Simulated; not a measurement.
TiGe2 (Fddd), relaxed with PBEsol (plane waves, PAW): a = 5.0000 Å, b = 8.5334 Å, c = 8.7171 Å, α = β = γ = 90.00°.

| Property | Result |
|---|---|
| ΔH_f (eV/atom) | -0.52 |

### Question
The same phase is relaxed and computed with r²SCAN in the same code. What are the cell and these values now?

### Answer
a = 5.0376 Å, b = 8.6240 Å, c = 8.7408 Å, α = 90.00°, β = 90.00°, γ = 90.00°.

- ΔH_f (eV/atom): -0.40

Standing as an ambient phase not checked: TiGe2, Fddd (Ti on 8b, Ge on 16f). All cells were relaxed under the symmetry of their starts (and spin orders); stability against distortions was not tested throughout. Rows with no word on spin ran without spin polarisation. Spin–orbit coupling is left out wherever it is not named.

Potentials: the later of the program's two PAW sets.

The program is a plane-wave DFT code.

Formation energies count from the lowest solids of the elements computed at the same level, not from gases.
